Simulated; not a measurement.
**Is this TlBr3 stable against decomposition?**

Method: DFT PBE, scalar-relativistic, plane waves, PAW. All cells share a 420 eV cutoff and Γ-centred k meshes spaced about 0.3 Å⁻¹ or finer (0.25 for metals, 2π included). No spin polarisation.

The zero of energy is the elements' standard structures at the same level; no fitted shifts are applied. The references include crystalline Br.

All energies are static (0 K, no zero-point motion). Weakly bound directions are ill-defined at this level, which has no dispersion term (TlBr3 P-31m). Spin–orbit coupling, which can matter for Tl, is left out. The reference form of Br is held partly by dispersion forces, which this level lacks.

The competitors are the elements and 3 reference phases of this chemical system (from databases or known types: TlBr, TlBr2, TlBr3), relaxed at the same level; other known phases may be missing.

The candidate was reached from: TiCl3 type (P-31m).

```
Tl Br
1.0
     7.12046    0.00000    0.00000
    -3.56023    6.16650    0.00000
     0.00000    0.00000    7.38862
Tl Br
2 6
Cartesian
  3.5602 2.0555 0.0000
  0.0000 4.1110 0.0000
  2.2895 3.9655 5.7659
  1.2708 2.2010 1.6228
  -1.2708 2.2010 5.7659
  2.5415 0.0000 5.7659
  4.5789 0.0000 1.6228
  -2.2895 3.9655 1.6228
```

Q: Is it stable, and against what?

A: Too close to call. Its formation energy is -0.480 eV/atom. The lowest competing mixture at this composition is this:

```json
{"phase": "Br", "space group": "-", "source": "element", "share of atoms": "0.2500", "ΔE_f (eV/atom)": "0.000"}
{"phase": "TlBr2", "space group": "Pnna (No. 52)", "source": "Materials Project", "share of atoms": "0.7500", "ΔE_f (eV/atom)": "-0.651"}
```

The mixture lies at -0.488 eV/atom, and the candidate lies level with it within the noise. The candidate matches no cell in the subsets of the Crystallography Open Database and the Materials Project at hand.
